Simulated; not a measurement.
GaAs (zinc blende, F-43m), LDA in a plane-wave PAW code. The conduction-band minimum lies at Γ, with 1 equivalent valley. Second derivatives d²E/dk² of the lowest band at one valley (eV·Å²), along Cartesian directions:

| direction | d²E/dk² |
|---|---|
| [100] | 268.7 |
| [010] | 268.7 |
| [001] | 268.7 |
| [110] | 268.4 |
| [101] | 268.4 |
| [011] | 268.4 |

### Question
Find the principal effective masses, the density-of-states mass and the conductivity mass.

### Answer
Off-diagonal terms follow from H_xy = H[110] − (H_xx + H_yy)/2, and m*/mₑ = 7.620 eV·Å² over each eigenvalue: 0.028, 0.028, 0.028. One valley's DOS mass (m₁m₂m₃)^(1/3) = 0.028, conductivity mass 3/(Σ 1/mᵢ) = 0.028 mₑ.

### Question
What effective density of states Nc follows at 300 K for parabolic valleys?

### Answer
Nc = 2.509e19 × 1 × (0.028)^(3/2) ≈ 1.2e17 cm⁻³.

### Question
With the computed static dielectric constant 15.8 (mean of the diagonal), estimate a hydrogenic donor's binding energy and radius.

### Answer
E = 13.606 eV × 0.028/15.8² ≈ 1.5 meV; a = 0.529 Å × ε/m* ≈ 300 Å. Semilocal masses tend to be too small when the gap is underestimated.

### Question
With ε∞ = 14.0 and ω_LO = 286 cm⁻¹, what Fröhlich coupling constant follows?

### Answer
α = (1/ε∞ − 1/ε0) √(m* × 13.606 eV/ħω_LO) = 0.027.

The LDA relaxation kept the symmetry of its start. Spin–orbit coupling is left out wherever it is not named.

Potentials: the earlier of the program's two PAW sets. The files were generated under PBE; for other functionals the program regenerates the frozen cores, and for LDA and PBEsol the local potential too.
